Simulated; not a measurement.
## ThIn

Method: PBEsol, scalar-relativistic; no spin polarisation; PAW, 420 eV, Γ-centred 10×10×8 mesh, 0.05 eV Gaussian smearing; PAW files: the program's generated set soft_2.

```
In Th
1.0
     3.43632    0.00000    0.00000
     0.00000    3.43650    0.00000
     0.00000    0.00000    4.61834
In Th
1 1
Cartesian
  0.0000 0.0000 0.0000
  1.7182 1.7182 2.3092
```

The chain of runs began from a structure of the Materials Project database, expanded in volume; all values here are this work's own. Such entries can be computed or ordered models and not known phases.

The cell is relaxed to zero pressure at this level.

The cell has space group P4/mmm (read at 0.01 Å). In it the stress is 0.01, 0.00, -0.01, 0.00, 0.00, 0.00 GPa and the largest force component 0.000 eV/Å. Each change below starts from this cell, without further relaxation. Stress is in GPa, positive in compression, in the order xx, yy, zz, yz, xz, xy; energies are counted from the cell above and are free energies with the smearing's entropy, which match forces and stress in a metal.

Q: What happens when atom 2 (Th) is moved by 0.20 Å along x?

A: The energy changes by 56.9 meV per cell, and the force on it along the shift is -0.565 eV/Å (−F/u = 2.82 eV/Å²). Stress: 0.24, 0.45, 0.90, 0.00, 0.00, 0.00.
```tsv
atom	Fx (eV/Å)	Fy	Fz
In1	0.565	0.000	0.000
Th2	-0.565	0.000	0.000
```
In a harmonic crystal the energy would rise by −½F·u = ½ × 2.82 × 0.20² eV = 56.5 meV, which matches.

Q: What stress follows from an engineering strain of 2 % in zz, atoms carried along?

A: -1.17, -1.17, -2.37, 0.00, 0.00, 0.00 GPa; the energy changes by 8.2 meV per cell.
The change of the stress over the strain gives a clamped-atom stiffness of about 118 GPa for this component, a secant value that lies under the elastic constant in tension and over it in compression, by several per cent for each per cent of strain.
In a harmonic crystal the energy would rise by V(½Cε² − σ₀ε), with σ₀ the stress of the unstrained cell, = 8.1 meV, which matches.

No spin–orbit coupling, a notable omission for heavy elements.

Run times: 3 timed runs behind this (PBEsol single point; inputs of 2 atoms) needed 3.8 to 19 s of wall time each, on 4 threads (processor not recorded). Launch command: `dft run input.yaml --threads 4 --pin off --max-ram 4096MiB --backend cpu --events-out ev --progress --plain --runs-dir out`. The program was a development build.
